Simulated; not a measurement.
WN4Si2:
```
CELL_PARAMETERS angstrom
      2.89071     0.00000     0.00000
     -1.44535     2.50343     0.00000
      0.00000     0.00000    40.00000
ATOMIC_POSITIONS crystal
  N  0.33333 0.66667 0.41310
  Si 0.66667 0.33333 0.42543
  N  0.66667 0.33333 0.46875
  W  0.00000 0.00000 0.50000
  N  0.66667 0.33333 0.53125
  Si 0.66667 0.33333 0.57457
  N  0.33333 0.66667 0.58690
```
The layer is periodic in x and y and isolated along z.

Relaxed with r²SCAN+D4. Special points in fractions of this cell's reciprocal vectors: Γ (0.000, 0.000, 0.000); M (0.500, 0.000, 0.000); K (0.333, 0.333, 0.000).

Question: List the band energies nearest the valence-band maximum at these points for r²SCAN+D4 in a plane-wave PAW code.

Answer: In eV from the valence-band maximum; about four levels below and three above (degenerate sets whole), none deeper than 8.9 eV; … stands for higher levels left out; points with the same levels are listed once.

```csv
k,below,above
Γ,-2.96 -2.96 -2.85 0.00,3.12 3.12 3.94 3.94
M,-3.30 -2.48 -2.42 -1.33,2.70 3.23 4.35
K,-3.61 -3.06 -2.73 -0.35,2.24 5.08 …
```

Space group P-6m2 (MA2Z4 (prismatic core, outer Z over the empty site)-type). The layer was typed in or built on a layer type; whether it exists free-standing was not checked. Symmetry was held in the r²SCAN+D4 relaxation; whether a distortion lowers the energy is not shown. The run is not spin-polarised. Scalar-relativistic: spin–orbit coupling is off unless named, which matters more the heavier the elements.

Potentials: the later of the program's two PAW sets.
